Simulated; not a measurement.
ZnS (wurtzite, P6_3mc) under volume change, LDA in a plane-wave PAW code, shape and atoms relaxed at each volume.

| V (Å³/atom) | E − E(relaxed) (meV/atom) | P (GPa) | gap on the k-mesh (eV) |
|---|---|---|---|
| 16.914 | 47.8 | 9.97 | 2.62 |
| 17.472 | [?] | [?] | [?] |
| 18.029 | [?] | [?] | [?] |
| 18.587 | 0.0 | -0.01 | 2.19 |
| 19.145 | 4.3 | -2.39 | 2.06 |
| 19.702 | 16.2 | -4.41 | 1.93 |
| 20.260 | 34.6 | -6.13 | 1.81 |

### Question
Fill in the missing entries.

### Answer

- 18.029, E − E(relaxed) (meV/atom): 4.7
- 18.029, P (GPa): 2.80
- 18.029, gap on the k-mesh (eV): 2.33
- 17.472, E − E(relaxed) (meV/atom): 20.0
- 17.472, P (GPa): 6.09
- 17.472, gap on the k-mesh (eV): 2.47

### Question
What does a third-order Birch–Murnaghan fit give for V₀, B₀ and B′?

### Answer
V₀ = 18.59 Å³/atom, B₀ = 85.9 GPa, B′ = 4.4.

### Question
How does the gap respond to pressure near equilibrium?

### Answer
dE_g/d ln V ≈ -4.5 eV, so dE_g/dP = −(dE_g/d ln V)/B₀ ≈ 52 meV/GPa (for the gap sampled on this mesh).

The cell was relaxed with LDA under the symmetry of its start; phonons on a q-mesh show no instability.

Potentials: the later of the program's two PAW sets.
